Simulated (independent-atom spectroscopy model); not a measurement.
Model calculation of the angle-resolved photoelectron peak ratio of a uniform film on a substrate, with effective attenuation lengths from TPP-2M inelastic mean free paths (nominal band gaps) corrected for elastic scattering by the single-scattering albedo, Dirac-Hartree-Slater cross sections, magic-angle geometry in the dipole approximation. Angles are from the surface normal. Film ZrN (6.84 g/cm³) on Si (2.33 g/cm³), photon energy 1486.7 eV, peaks Zr 3p3/2 (film) and Si 2s (substrate).

Attenuation lengths: 1.67 nm for the film peak in the film, 1.89 nm for the substrate peak in the film and 2.75 nm in the substrate.

Task: The model is R = R∞·[1 − exp(−d/(L_f cos θ))]/exp(−d/(L_s cos θ)), with L_f and L_s the lengths of the film and substrate peaks in the film, and R∞ = 2.563 the ratio of the two bulk signals. How thick is the film?

```
emission angle (°)  film/substrate ratio
                 0                  2.76
                10                  2.81
                20                  3.00
                30                  3.36
                40                  4.01
                45                  4.52
                50                  5.24
                55                  6.31
```

Result: d = 1.3 nm. At normal emission 1 − exp(−d/L_f) = 0.541 and exp(−d/L_s) = 0.503, which gives R ≈ 2.76.
